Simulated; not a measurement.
ZrSe₂ (CdI2 type, space group No. 164), DFT-r²SCAN+D4 with PAW potentials. The conduction-band minimum lies at L, with 3 equivalent valleys. Second derivatives d²E/dk² of the lowest band at one valley (eV·Å²), along Cartesian directions:

```
direction  d²E/dk²
---------  -------
[100]        30.76
[010]        6.616
[001]        6.497
[110]        18.71
[101]        18.65
[011]        2.951
```

Q: Find the principal effective masses, the density-of-states mass and the conductivity mass.

A: Off-diagonal terms follow from H_xy = H[110] − (H_xx + H_yy)/2, and m*/mₑ = 7.620 eV·Å² over each eigenvalue: 0.25, 0.75, 2.6. One valley's DOS mass (m₁m₂m₃)^(1/3) = 0.78, conductivity mass 3/(Σ 1/mᵢ) = 0.52 mₑ.

Q: What effective density of states Nc follows at 300 K for parabolic valleys?

A: Nc = 2.509e19 × 3 × (0.78)^(3/2) ≈ 5.2e19 cm⁻³.

Q: With the computed static dielectric constant 40.0 (mean of the diagonal), estimate a hydrogenic donor's binding energy and radius.

A: E = 13.606 eV × 0.52/40.0² ≈ 4.4 meV; a = 0.529 Å × ε/m* ≈ 41 Å. Semilocal masses tend to be too small where the gap is.

Space group P-3m1 (CdI2 type). The cell was relaxed with r²SCAN+D4 under the symmetry of its start; phonons on a q-mesh show no instability. No spin polarisation was allowed. Scalar-relativistic: spin–orbit coupling is off unless named, which matters more the heavier the elements.

Potentials: the later of the program's two PAW sets.
